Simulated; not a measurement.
RbAu:
```
RbAu
1.0
    4.09622     0.00000     0.00000
    0.00000     4.09622     0.00000
    0.00000     0.00000     4.09622
Rb Au
1 1
Direct
  0.50000   0.50000   0.50000
  0.00000   0.00000   0.00000
```

Relaxed with r²SCAN.

Question: Decompose the optical modes at the zone centre into irreducible representations, and say which are infrared and Raman allowed.

Answer: Point group m-3m: Γ_opt = T1u. Infrared: T1u. Raman: none.

Question: Assign frequencies (DFPT, r²SCAN (plane waves, PAW); without the LO–TO term).

Answer: T1u 72 cm⁻¹.

Space group Pm-3m (CsCl type). The workflow started from a Materials Project entry (that database holds measured and hypothetical structures alike); the Crystallography Open Database files this formula in space group No. 221, but the cells were not matched. Whether it is the stable phase at ambient conditions was not checked. Symmetry was held in the r²SCAN relaxation; phonons on a q-mesh show no instability. Spin–orbit coupling is left out wherever it is not named.

Potentials: the later of the program's two PAW sets.
